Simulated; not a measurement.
Data:

ZnS:
```cif
data_S2Zn2
_chemical_formula_sum 'Zn2 S2'
_space_group_name_H-M_alt 'P63mc'
_space_group_IT_number 186
_space_group_name_Hall 'P 6c -2c'
_cell_length_a 3.73813
_cell_length_b 3.73813
_cell_length_c 6.14304
_cell_angle_alpha 90.000
_cell_angle_beta 90.000
_cell_angle_gamma 120.000
loop_
_atom_site_label
_atom_site_type_symbol
_atom_site_symmetry_multiplicity
_atom_site_Wyckoff_symbol
_atom_site_fract_x
_atom_site_fract_y
_atom_site_fract_z
_atom_site_occupancy
Zn1 Zn 2 b 0.33333 0.66667 0.00059 1
S1 S 2 b 0.33333 0.66667 0.37441 1
```

This is the LDA-relaxed structure.

Task: All from LDA in a plane-wave PAW code, unless another level is named. Give the static dielectric constant ε0 (ions relaxed, cell fixed).

Result: 8.46 (xx = yy), 8.99 (zz).

Task: Give the electronic dielectric constant ε∞ (DFPT).

Result: 6.06 (xx = yy), 6.22 (zz).

Task: What about the Born charges (a third of the trace)?

Result: Zn +1.87, S -1.87 e.

Space group P6_3mc (wurtzite). The cell was relaxed with LDA under the symmetry of its start.

Potentials: the earlier of the program's two PAW sets. The files were generated under PBE; for other functionals the program regenerates the frozen cores, and for LDA and PBEsol the local potential too.
